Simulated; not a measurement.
## Property card for Ga

Ga:
Space group P2₁/m (No. 11); a = 2.7352 Å, b = 3.2861 Å, c = 4.2120 Å, α = γ = 90.00°, β = 108.73°

```csv
atom,site,symmetry,x,y,z
Ga,2e,m,0.8614,0.2500,0.2327
```

Space group P2_1/m (No. 11); conventional cell a = 2.7352 Å, b = 3.2861 Å, c = 4.2120 Å, α = γ = 90.00°, β = 108.73°.

Method: DFT-PBEsol with PAW potentials. Geometry: relaxed at this level of theory. Other levels are named where they apply.

### Cell and energy

- Volume per atom = 17.93 Å³
- Density = 6.46 g/cm³

### Electronic structure

- Electronic character: metallic (no gap)
- Density of states at the Fermi level: 0.33 states/eV per atom (mean over ±0.08 eV)
- Gap with spin–orbit coupling: none (metallic)

### Mechanics

* **Bulk modulus (Birch–Murnaghan fit)**: 60.6 GPa
* **Pressure derivative B′**: 5.1

### Phonons

- Highest zone-centre frequency = 192 cm^-1
- Zone-centre stability = no imaginary mode at Γ

The workflow started from a Materials Project entry (that database holds measured and hypothetical structures alike); the Crystallography Open Database files this formula in space group No. 63, but the cells were not matched. It is not the phase usual at ambient conditions (space group No. 64). The cell lies within 0.15 Å of space group Cmcm, so the lower symmetry may be a remainder of the relaxation. The cell keeps a stress of up to 0.2 GPa. The cell was relaxed with PBEsol under the symmetry of its start. As this level gives no gap, phonon frequencies hold no LO–TO term and depend on the k-mesh and smearing (Fermi–Dirac, 0.1 eV here). Axis ratios of metals converge slowly with the k-mesh, so a and c are less sure than the volume. Scalar-relativistic: spin–orbit coupling is off unless named, which matters more the heavier the elements.

Potentials: the earlier of the program's two PAW sets. The files were generated under PBE; for other functionals the program regenerates the frozen cores, and for LDA and PBEsol the local potential too.
